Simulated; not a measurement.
Input:

Input:
```yaml
crystal:
  lattice:
    - [0.0, 2.5642963878, 2.5642963878]
    - [2.5642963878, 0.0, 2.5642963878]
    - [2.5642963878, 2.5642963878, 0.0]
  atoms:
    - { symbol: Be, position: [0.0, 0.0, 0.0] }
    - { symbol: Se, position: [0.75, 0.75, 0.75] }
kpoints:
  mp_grid: { grid: [8, 8, 8] }
basis: { xc_grid: 2 }
hamiltonian:
  xc: pbesol
  pseudopotentials: { paw: { folder: ./paw }, kind: paw }
scf:
  occupations: { method: fixed }
output:
  optics: { e_range: [0.0, 15.0], de: 0.05, sigma: 0.1, bands: { spectra_wanted_up_to: 12 eV } }
```

Output (shortened):

```
output.optics: the spectra are integrated over the Brillouin zone by k·p interpolation around the k-points, where levels, occupations, output.optics.sigma and …
Pseudopotential: Be, paw, valence charge 2
Pseudopotential: Se, paw, valence charge 16
Functional definition: PBEsol
Crystal: 2 atoms, lattice volume = 33.724 Å³
Basis set: ecut = 420 eV, 645 PW (Γ), exchange–correlation on 50×50×50 points (8 copies of the dense FFT grid, shifted against one another)
Bands: 13, of which v1, the nominal top of the filled ones, is band 9 counted from 1 (8 counted from 0)
Symmetry: 24 space group operations
Space group: F-43m (ITA 216), of the structure as read, at distance tolerance 3.2e-5 Å
k-points: 29 of 512 (time reversal used)
SCF iter   1: F=—  HF=-5516.300255 eV  |F-HF|=—  |Δ(HF+E_count)|=         —  Δρ=3.74e-2  dr2=4.33e-1  ethr=3.10e-3  ⟨swp⟩=4.9  Hψ=1959  notcnv=0  defer=44
preconditioner: auto → none
SCF iter   2: F=—  HF=-5516.183169 eV  |F-HF|=—  |Δ(HF+E_count)|=   1.17e-1  Δρ=1.60e-2  dr2=6.37e-2  ethr=2.40e-3  ⟨swp⟩=2.0  Hψ=676  notcnv=0  defer=48
SCF iter   3: F=—  HF=-5516.170433 eV  |F-HF|=—  |Δ(HF+E_count)|=   1.27e-2  Δρ=1.92e-3  dr2=9.23e-4  ethr=3.54e-4  ⟨swp⟩=2.9  Hψ=546  notcnv=0  defer=52
SCF iter   4: F=—  HF=-5516.170214 eV  |F-HF|=—  |Δ(HF+E_count)|=   2.19e-4  Δρ=8.40e-4  dr2=1.25e-4  ethr=5.13e-6  ⟨swp⟩=2.0  Hψ=702  notcnv=0  defer=52
SCF iter   5: F=—  HF=-5516.170192 eV  |F-HF|=—  |Δ(HF+E_count)|=   2.20e-5  Δρ=1.85e-4  dr2=5.18e-6  ethr=6.92e-7  ⟨swp⟩=2.7  Hψ=652  notcnv=0  defer=47
SCF iter   6: F=—  HF=-5516.170211 eV  |F-HF|=—  |Δ(HF+E_count)|=   1.92e-5  Δρ=2.33e-5  dr2=1.14e-7  ethr=2.88e-8  ⟨swp⟩=2.2  Hψ=609  notcnv=0
SCF iter   7: F=—  HF=-5516.170212 eV  |F-HF|=—  |Δ(HF+E_count)|=   2.56e-7  Δρ=2.74e-6  dr2=1.58e-9  ethr=6.34e-10  ⟨swp⟩=2.0  Hψ=638  notcnv=0
SCF iter   8: F=-5516.170212 eV  HF=-5516.170212 eV  |F-HF|=2.73e-12  |Δ(HF+E_count)|=   1.89e-9  Δρ=2.21e-7  dr2=8.63e-12  ethr=1.00e-12  ⟨swp⟩=3.1  Hψ=1699  notcnv=0
SCF 1 converged in 8 iterations: F = -5516.170212 eV  dr2 = 8.63e-12
NSCF: frozen V_eff on 29 k-points
Optics k sum: 0 of 29 k-points
Optics k sum: 2 of 29 k-points
Optics k sum: 3 of 29 k-points
Optics k sum: 5 of 29 k-points
Optics k sum: 6 of 29 k-points
Optics k sum: 8 of 29 k-points
Optics k sum: 9 of 29 k-points
Optics k sum: 11 of 29 k-points
Optics k sum: 12 of 29 k-points
Optics k sum: 14 of 29 k-points
Optics k sum: 15 of 29 k-points
Optics k sum: 16 of 29 k-points
Optics k sum: 18 of 29 k-points
Optics k sum: 19 of 29 k-points
Optics k sum: 21 of 29 k-points
Optics k sum: 22 of 29 k-points
Optics k sum: 24 of 29 k-points
Optics k sum: 25 of 29 k-points
Optics k sum: 27 of 29 k-points
Optics k sum: 28 of 29 k-points
Optics k sum: 29 of 29 k-points
Optics k sum: 0 of 29 k-points
Optics k sum: 2 of 29 k-points
Optics k sum: 3 of 29 k-points
Optics k sum: 5 of 29 k-points
Optics k sum: 6 of 29 k-points
Optics k sum: 8 of 29 k-points
Optics k sum: 9 of 29 k-points
Optics k sum: 11 of 29 k-points
Optics k sum: 12 of 29 k-points
Optics k sum: 14 of 29 k-points
Optics k sum: 15 of 29 k-points
Optics k sum: 16 of 29 k-points
Optics k sum: 18 of 29 k-points
Optics k sum: 19 of 29 k-points
Optics k sum: 21 of 29 k-points
Optics k sum: 22 of 29 k-points
Optics k sum: 24 of 29 k-points
Optics k sum: 25 of 29 k-points
Optics k sum: 27 of 29 k-points
Optics k sum: 28 of 29 k-points
Optics k sum: 29 of 29 k-points
output.optics: what the bands over the 19 summed would add to eps1, eps2 and the energy-loss function is held between a lower and an upper bound (6 Lanczos …
SCF converged after 8 iterations
Free energy (F): -5516.170212 eV
Harris-Foulkes:  -5516.170212 eV  (|F-HF|=2.73e-12)
Internal energy: -5516.170212 eV  (E = F + TS)
E sigma→0 (E₀):  -5516.170212 eV
Fermi energy:    6.708729 eV
--- Per-component energies (eV) ---
  E_band       = -389.311365
  E_kinetic    = 131.825874
  E_local      = -2742.778268  (includes V_loc(G=0)·N_el)
  E_nonlocal   = -349.351902
  E_hartree    = 1436.375895
  E_xc         = -104.929640
  E_vxc        = -111.281240  (∫ρ·V_xc dr)
  E_paw        = -2142.787909  (= ΣΔE_a)
  E_vpaw       = -190.477326  (= ΣTr[D̂ρ^β])
  E_aug_tail   = -0.000362  (compensation charges beyond the density's cutoff)
  E_ewald      = -1745.541884
  E_core_change = 1.017983  (= ΣΔE_core)
  E_smearing   =  0.000000  (= −TS)
  E_closure    = 0.000000  (closes the sum)
  Σ components = -5516.170212   (vs F -5516.170212, Δ=0.00e0)
  [band-id]    e_kinetic+e_local+e_nonlocal+2·e_hartree+e_vxc+e_vpaw+e_augmentation_tail = -389.311434   (vs E_band -389.311365, Δ=-6.96e-5)
--- Band table (eV; the first three rows and the last of 29) ---
  k-point 0: bands = ["-40.0414", "-40.0414", "-40.0414", "-40.0349", "-40.0349", "-7.1787", "6.7087", "6.7087", "6.7087", "10.9948", "11.6994", "11.6994", "11.6994"]
  k-point 1: bands = ["-40.0413", "-40.0412", "-40.0412", "-40.0349", "-40.0349", "-7.0227", "5.3673", "6.4939", "6.4939", "11.2188", "12.0533", "12.0533", "12.8388"]
  k-point 2: bands = ["-40.0411", "-40.0409", "-40.0409", "-40.0348", "-40.0348", "-6.5975", "3.2443", "6.0734", "6.0734", "11.1435", "12.5988", "12.5988", "15.0193"]
  k-point 28: bands = ["-40.0407", "-40.0406", "-40.0396", "-40.0351", "-40.0345", "-5.3007", "2.2615", "2.8147", "3.3351", "12.7385", "13.8080", "14.0074", "14.7736"]
```

Cost: very roughly 11 core-seconds on shared cores.

Symmetry was held in the PBEsol relaxation. Spin–orbit coupling is left out wherever it is not named.

Potentials: the earlier of the program's two PAW sets. The files were generated under PBE; for other functionals the program regenerates the frozen cores, and for LDA and PBEsol the local potential too.

The program is a plane-wave DFT code.
